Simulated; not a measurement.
An elastic tensor (GPa, Voigt order, standard axes) from PBEsol (plane waves, PAW):

```
 431  99.0  99.0   0.0   0.0   0.0
99.0   431  99.0   0.0   0.0   0.0
99.0  99.0   431   0.0   0.0   0.0
 0.0   0.0   0.0  55.2   0.0   0.0
 0.0   0.0   0.0   0.0  55.2   0.0
 0.0   0.0   0.0   0.0   0.0  55.2
```

Which compound is it?
(A) BN, zinc blende
(B) YNbN3, cubic perovskite
(C) HfN, rock salt
(D) Si3N4, Fd-3m (Si on 16c, Si on 8b, N on 32e)

B, YNbN3, cubic perovskite

Space group Pm-3m (cubic perovskite). The start of the workflow was typed in or built on a structure type; neither database checked (COD, Materials Project) lists it. Whether it is the stable phase at ambient conditions was not checked. Symmetry was held in the PBEsol relaxation. At this level the phase is dynamically unstable (imaginary phonons). The workflow began spin-polarised and lost its moments. As this level gives no gap, shear constants depend on the k-mesh and smearing (Fermi–Dirac, 0.1 eV here).

Potentials: the earlier of the program's two PAW sets. The files were generated under PBE; for other functionals the program regenerates the frozen cores, and for LDA and PBEsol the local potential too.
